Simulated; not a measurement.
Input, command and steps of a relaxation.

```yaml
crystal:
  lattice:
    - [5.6034812184, 0.0, 0.0]
    - [-2.8017406092, 4.8527570848, 0.0]
    - [0.0, 0.0, 8.8794329256]
  atoms:
    - { symbol: Ba, position: [0.3333333333, 0.6666666667, 0.6336636229] }
    - { symbol: Ba, position: [0.6666666667, 0.3333333333, 0.3663363771] }
    - { symbol: Ba, position: [0.0, 0.0, 0.0] }
    - { symbol: Bi, position: [0.3333333333, 0.6666666667, 0.2287383468] }
    - { symbol: Bi, position: [0.6666666667, 0.3333333333, 0.7712616532] }
basis:
  ecutwfc: 500
kpoints:
  mp_grid: { grid: [6, 6, 4] }
hamiltonian:
  xc: r2scan
scf:
  occupations: { method: gaussian, width: 0.02 }
output:
  forces: true
  stress: true
  eigenvalues: true
relax:
  adjacent_minimum: "off"
  f_tol: 0.01
  max_steps: 60
  cell: { stress_tol: 0.1 }
```

```bash
dft run input.yaml --threads 1 --pin off --max-ram 2560MiB --backend cpu --events-out ev --progress --plain --runs-dir out
```

The calculation used DFT r2SCAN, scalar-relativistic, plane waves, PAW.

Of 10 frames 10 are shown, positions in Å and forces in eV/Å; the SCF threshold varies from step to step. Steps run on the plane waves of an earlier cell, with a Pulay correction in the pressure. The basis is chosen afresh for the last frame, the zero of the energies, and at times for earlier ones too; energy and pressure can step there, also at an unchanged geometry. Where two frames share a geometry here, they differ by under 2 meV/atom and 0.3 GPa. The mark taken_back stands on steps that the optimiser undid.

```xyz
5
Lattice="5.6035 0.0000 0.0000 -2.8017 4.8528 0.0000 0.0000 0.0000 8.8794" Properties=species:S:1:pos:R:3:forces:R:3 pbc="T T T" step=1 free_energy_over_end_meV_per_atom=42.17 pressure_GPa=0.52
Ba    0.0000    3.2352    5.6266    0.0000    0.0000    0.4106
Ba    2.8017    1.6176    3.2529    0.0000    0.0000   -0.4106
Ba    0.0000    0.0000    0.0000    0.0000    0.0000    0.0000
Bi    0.0000    3.2352    2.0311    0.0000    0.0000   -0.1906
Bi    2.8017    1.6176    6.8484    0.0000    0.0000    0.1906
5
Lattice="5.6571 0.0000 0.0000 -2.8286 4.8992 0.0000 0.0000 0.0000 8.8281" Properties=species:S:1:pos:R:3:forces:R:3 pbc="T T T" step=2 free_energy_over_end_meV_per_atom=27.32 pressure_GPa=0.09
Ba    0.0000    3.2661    5.6943    0.0000    0.0000    0.1777
Ba    2.8286    1.6331    3.1338    0.0000    0.0000   -0.1777
Ba    0.0000    0.0000    0.0000    0.0000    0.0000    0.0000
Bi    0.0000    3.2661    1.9652    0.0000    0.0000    0.0121
Bi    2.8286    1.6331    6.8629    0.0000    0.0000   -0.0121
5
Lattice="5.7141 0.0000 0.0000 -2.8571 4.9486 0.0000 0.0000 0.0000 8.6922" Properties=species:S:1:pos:R:3:forces:R:3 pbc="T T T" step=3 free_energy_over_end_meV_per_atom=21.46 pressure_GPa=0.00
Ba    0.0000    3.2990    5.7103    0.0000    0.0000   -0.0025
Ba    2.8571    1.6495    2.9819    0.0000    0.0000    0.0025
Ba    0.0000    0.0000    0.0000    0.0000    0.0000    0.0000
Bi    0.0000    3.2990    1.9352    0.0000    0.0000   -0.0253
Bi    2.8571    1.6495    6.7569    0.0000    0.0000    0.0253
5
Lattice="5.7779 0.0000 0.0000 -2.8889 5.0038 0.0000 0.0000 0.0000 8.4831" Properties=species:S:1:pos:R:3:forces:R:3 pbc="T T T" step=4 free_energy_over_end_meV_per_atom=17.61 pressure_GPa=-0.14
Ba    0.0000    3.3359    5.6442    0.0000    0.0000   -0.0376
Ba    2.8889    1.6679    2.8389    0.0000    0.0000    0.0376
Ba    0.0000    0.0000    0.0000    0.0000    0.0000    0.0000
Bi    0.0000    3.3359    1.8585    0.0000    0.0000    0.0211
Bi    2.8889    1.6679    6.6246    0.0000    0.0000   -0.0211
5
Lattice="5.8763 0.0000 0.0000 -2.9381 5.0890 0.0000 0.0000 0.0000 8.0605" Properties=species:S:1:pos:R:3:forces:R:3 pbc="T T T" step=5 free_energy_over_end_meV_per_atom=8.95 pressure_GPa=-0.15
Ba    0.0000    3.3927    5.4664    0.0000    0.0000   -0.0168
Ba    2.9381    1.6963    2.5941    0.0000    0.0000    0.0168
Ba    0.0000    0.0000    0.0000    0.0000    0.0000    0.0000
Bi    0.0000    3.3927    1.7336    0.0000    0.0000    0.0234
Bi    2.9381    1.6963    6.3269    0.0000    0.0000   -0.0234
5
Lattice="5.9683 0.0000 0.0000 -2.9842 5.1687 0.0000 0.0000 0.0000 7.6345" Properties=species:S:1:pos:R:3:forces:R:3 pbc="T T T" step=6 free_energy_over_end_meV_per_atom=0.94 pressure_GPa=0.02
Ba    0.0000    3.4458    5.2650    0.0000    0.0000    0.0304
Ba    2.9842    1.7229    2.3695    0.0000    0.0000   -0.0304
Ba    0.0000    0.0000    0.0000    0.0000    0.0000    0.0000
Bi    0.0000    3.4458    1.6167    0.0000    0.0000    0.0201
Bi    2.9842    1.7229    6.0178    0.0000    0.0000   -0.0201
5
Lattice="6.0273 0.0000 0.0000 -3.0137 5.2198 0.0000 0.0000 0.0000 7.5348" Properties=species:S:1:pos:R:3:forces:R:3 pbc="T T T" step=7 free_energy_over_end_meV_per_atom=1.13 pressure_GPa=-0.22 taken_back
Ba    0.0000    3.4799    5.2666    0.0000    0.0000   -0.0379
Ba    3.0137    1.7399    2.2682    0.0000    0.0000    0.0379
Ba    0.0000    0.0000    0.0000    0.0000    0.0000    0.0000
Bi    0.0000    3.4799    1.6304    0.0000    0.0000   -0.0638
Bi    3.0137    1.7399    5.9044    0.0000    0.0000    0.0638
5
Lattice="5.9931 0.0000 0.0000 -2.9965 5.1902 0.0000 0.0000 0.0000 7.5461" Properties=species:S:1:pos:R:3:forces:R:3 pbc="T T T" step=8 free_energy_over_end_meV_per_atom=0.27 pressure_GPa=0.04
Ba    0.0000    3.4601    5.2340    0.0000    0.0000    0.0120
Ba    2.9965    1.7301    2.3121    0.0000    0.0000   -0.0120
Ba    0.0000    0.0000    0.0000    0.0000    0.0000    0.0000
Bi    0.0000    3.4601    1.5999    0.0000    0.0000    0.0124
Bi    2.9965    1.7301    5.9462    0.0000    0.0000   -0.0124
5
Lattice="6.0002 0.0000 0.0000 -3.0001 5.1964 0.0000 0.0000 0.0000 7.5371" Properties=species:S:1:pos:R:3:forces:R:3 pbc="T T T" step=9 free_energy_over_end_meV_per_atom=0.22 pressure_GPa=0.00
Ba    0.0000    3.4642    5.2372    0.0000    0.0000    0.0007
Ba    3.0001    1.7321    2.2999    0.0000    0.0000   -0.0007
Ba    0.0000    0.0000    0.0000    0.0000    0.0000    0.0000
Bi    0.0000    3.4642    1.6034    0.0000    0.0000    0.0001
Bi    3.0001    1.7321    5.9336    0.0000    0.0000   -0.0001
5
Lattice="6.0002 0.0000 0.0000 -3.0001 5.1964 0.0000 0.0000 0.0000 7.5371" Properties=species:S:1:pos:R:3:forces:R:3 pbc="T T T" step=10 free_energy_over_end_meV_per_atom=0.00 pressure_GPa=0.00
Ba    0.0000    3.4642    5.2372    0.0000    0.0000    0.0008
Ba    3.0001    1.7321    2.2999    0.0000    0.0000   -0.0008
Ba    0.0000    0.0000    0.0000    0.0000    0.0000    0.0000
Bi    0.0000    3.4642    1.6034    0.0000    0.0000    0.0001
Bi    3.0001    1.7321    5.9336    0.0000    0.0000   -0.0001
```

Time: 4.2 min on 1 thread of Arm Neoverse V2, on a shared host, peak memory 1.2 GiB.

Spin–orbit coupling is left out, which can shift energies with elements as heavy as these.